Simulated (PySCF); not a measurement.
BrCs (SMILES [Br][Cs]): properties at several levels of theory

```
quantity                         value                     level  conditions
--------------------------  ----------  ------------------------  ----------
dipole moment                  11.61 D      HF/def2-TZVPD, PySCF         [1]
dipole moment                  10.54 D     PBE/def2-TZVPD, PySCF         [1]
dipole moment                  10.77 D     PBE/def2-TZVPD, PySCF         [2]
dipole moment                  11.19 D  r2SCAN/def2-TZVPD, PySCF         [2]
dipole moment                  11.36 D   ωB97X/def2-TZVPD, PySCF         [1]
highest occupied level        -8.39 eV      HF/def2-TZVPD, PySCF         [1]
highest occupied level        -8.34 eV      HF/def2-TZVPD, PySCF         [2]
highest occupied level        -4.62 eV     PBE/def2-TZVPD, PySCF         [1]
highest occupied level        -4.57 eV     PBE/def2-TZVPD, PySCF         [2]
highest occupied level        -4.76 eV  r2SCAN/def2-TZVPD, PySCF         [2]
highest occupied level        -7.97 eV   ωB97X/def2-TZVPD, PySCF         [1]
mean static polarisability  52.1 bohr³      HF/def2-TZVPD, PySCF         [2]
mean static polarisability  51.9 bohr³      HF/def2-TZVPD, PySCF         [1]
mean static polarisability  66.7 bohr³     PBE/def2-TZVPD, PySCF         [1]
mean static polarisability  67.2 bohr³     PBE/def2-TZVPD, PySCF         [2]
mean static polarisability  60.6 bohr³  r2SCAN/def2-TZVPD, PySCF         [2]
mean static polarisability  56.0 bohr³   ωB97X/def2-TZVPD, PySCF         [1]
orbital gap                    8.07 eV      HF/def2-TZVPD, PySCF         [2]
orbital gap                    8.14 eV      HF/def2-TZVPD, PySCF         [1]
orbital gap                    2.87 eV     PBE/def2-TZVPD, PySCF         [2]
orbital gap                    3.77 eV  r2SCAN/def2-TZVPD, PySCF         [2]
orbital gap                    7.92 eV   ωB97X/def2-TZVPD, PySCF         [1]
```

[1] gas phase, geometry PBE0-D3(BJ)/def2-TZVPD. [2] gas phase, geometry B3LYP-D3(BJ)/def2-TZVPD.

Read each number with its level of theory.
